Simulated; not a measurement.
The cell whose phonons are given is a generated cell of TiB2: the first start was made by placing the elements on the sites of a structure type, and the end was not matched to a known phase here, so it may be hypothetical. Known forms of TiB2 include space group No. 191.

Phonons of a relaxed structure of TiB$_{2}$ by density-functional perturbation theory (low response-accuracy setting, no LO–TO term) at Γ and zone-boundary points with q components 0 or ½ of the primitive reciprocal vectors. Calculation: PBE (plane waves to 420 eV, PAW, scalar-relativistic). Γ-centred k-mesh 10×10×8, Fermi–Dirac smearing 0.05 eV. The values are rounded to 5 cm⁻¹; in metals and narrow-gap cells they move by 10 % and more with mesh and smearing.

```yaml
crystal:
  lattice:
    - [2.35087, -2.83152, 0.00000]
    - [2.35087, 2.83152, 0.00000]
    - [0.00000, 0.00000, 4.43955]
  atoms:
    - { symbol: Ti, position: [0.75000, 0.25000, 0.84848] }
    - { symbol: Ti, position: [0.25000, 0.75000, 0.15152] }
    - { symbol: B, position: [0.39395, 0.60605, 0.64009] }
    - { symbol: B, position: [0.89395, 0.10605, 0.35991] }
    - { symbol: B, position: [0.10605, 0.89395, 0.64009] }
    - { symbol: B, position: [0.60605, 0.39395, 0.35991] }
```

Space group Cmme (No. 67).

**Question.** Is this structure dynamically stable at those wavevectors?

**Answer.** It is dynamically unstable: imaginary modes at Y (½, ½, 0) (80i cm⁻¹).

**Question.** Give the phonon wavenumbers.

**Answer.** 
```csv
q,wavenumbers (cm⁻¹; i marks imaginary)
Γ,"0 (×3), 165, 300, 305 (×2), 310, 340, 365, 415, 505, 570, 620, 660, 790, 995, 1110"
"S (½, 0, 0)","165 (×2), 240 (×2), 250 (×2), 300 (×2), 310 (×2), 450 (×2), 590 (×2), 675 (×2), 1065 (×2)"
"Y (½, ½, 0)","80i, 55, 135, 160, 240, 280, 295, 305, 320, 330, 395, 470, 585, 600, 630, 805, 1015, 1110"
"Z (0, 0, ½)","105, 110, 160, 215, 275, 295, 320, 340 (×2), 360, 420, 490, 550, 630, 655, 770, 980, 1100"
```

**Question.** The atoms are displaced along the most unstable mode at Y (½, ½, 0) (largest move 0.15 Å) and cell and atoms are relaxed. What results?

**Answer.** The pattern moves Ti by 1.00, B by 0.97 (largest amplitude of each element, relative to the largest of all) and lowers the symmetry to Pbcm (No. 57) in a cell of 12 atoms. On relaxation it ends in Pbcm (No. 57), which differs from the parent in cell or symmetry but not in energy within the accuracy of the k-meshes; volume +1.0 %.

Space group Pbcm (No. 57); a = 4.3742 Å, b = 5.7154 Å, c = 4.7774 Å, α = 90.00°, β = 90.00°, γ = 90.00°

| atom | site | symmetry | x | y | z |
|---|---|---|---|---|---|
| Ti | 4d | ..m | 0.1430 | 0.5550 | 0.2500 |
| B | 4d | ..m | 0.3626 | 0.1944 | 0.2500 |
| B | 4d | ..m | 0.6421 | 0.4065 | 0.2500 |

No spin polarisation in the result.
